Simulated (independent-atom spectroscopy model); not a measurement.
Model calculation of the refractive index n = 1 − δ + i β from Henke atomic scattering factors, independent atoms; the tables cover 30 eV to 30 keV.

The intended calculation: TePd₃, density 10.742 g/cm³, photon energy 4510.8 eV.

Q: This was typed. What does the program do?

```yaml
formula: TePd3
density: 10.742   # g/cm3
photon_energy: 100000   # eV
```

A: It refuses the input: photon energy outside the tables. The typed 100000 eV is above 30 keV. The sound input gives δ = 8.407e-05 and β = 2.036e-05.
